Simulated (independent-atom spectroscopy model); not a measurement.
# X-ray reflectivity of W / Al₂O₃

Model calculation of the specular X-ray reflectivity by Parratt recursion with Névot-Croce roughness and Henke factors; no beam divergence or background; θ is the grazing angle of incidence, not 2θ. Photon energy 8047.8 eV; layers from the top.

```tsv
layer	density (g/cm³)	thickness (nm)	roughness of its top (nm)
W	17.94	1.73	0.58
Al₂O₃	3.95	substrate	0.58
```

```
θ (°)  log₁₀ R
  0.1    -0.02
 0.15    -0.03
  0.2    -0.04
 0.25    -0.06
  0.3    -0.32
 0.35    -0.60
  0.4    -0.78
 0.45    -0.92
  0.5    -1.05
 0.55    -1.17
  0.6    -1.28
 0.65    -1.38
  0.7    -1.48
 0.75    -1.58
  0.8    -1.68
 0.85    -1.78
  0.9    -1.87
 0.95    -1.97
    1    -2.07
 1.05    -2.16
  1.1    -2.26
 1.15    -2.36
  1.2    -2.46
 1.25    -2.56
  1.3    -2.67
 1.35    -2.77
  1.4    -2.88
 1.45    -2.99
  1.5    -3.10
 1.55    -3.22
  1.6    -3.34
 1.65    -3.46
  1.7    -3.59
 1.75    -3.72
  1.8    -3.85
 1.85    -3.99
  1.9    -4.13
 1.95    -4.28
    2    -4.43
 2.05    -4.59
```

The reflectivity stays below one half from 0.3° on. Away from its ends the grid shows no minima deeper than 0.02 in log₁₀ R, and log₁₀ R is -4.6 at 2.05°.
